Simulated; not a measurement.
MgO (rock salt, Fm-3m) at seven volumes, PBE in a plane-wave PAW code, scaled uniformly. One row is withheld.

```
V (Å³/atom)  P (GPa)  gap on the k-mesh (eV)
-----------  -------  ----------------------
8.759          17.08                    5.40
9.048              ?                       ?
9.337           4.85                    4.75
9.625           0.01                    4.46
9.914          -4.14                    4.19
10.203         -7.70                    3.94
10.492        -10.77                    3.70
```

Q: Fit the shown pressures and predict the withheld one.

A: P = (3/2)B₀(x^(7/2) − x^(5/2))[1 + (3/4)(B′ − 4)(x − 1)] with x = (V₀/V)^(2/3). Least squares on the six rows gives V₀ = 9.626 Å³/atom, B₀ = 149 GPa, B′ = 4.09. At V = 9.048, x = 1.0421 and P = 10.47 GPa. The run itself gave 10.49 GPa.

Q: Do the same for the gap.

A: A parabola in y = ln(V/V₀) gives E_g = 4.46 + (-9.4)y + (6)y² eV; at y = -0.0619 that is 5.06 eV. The run gave 5.06 eV.

The cell was relaxed with PBE under the symmetry of its start.

Potentials: the earlier of the program's two PAW sets.
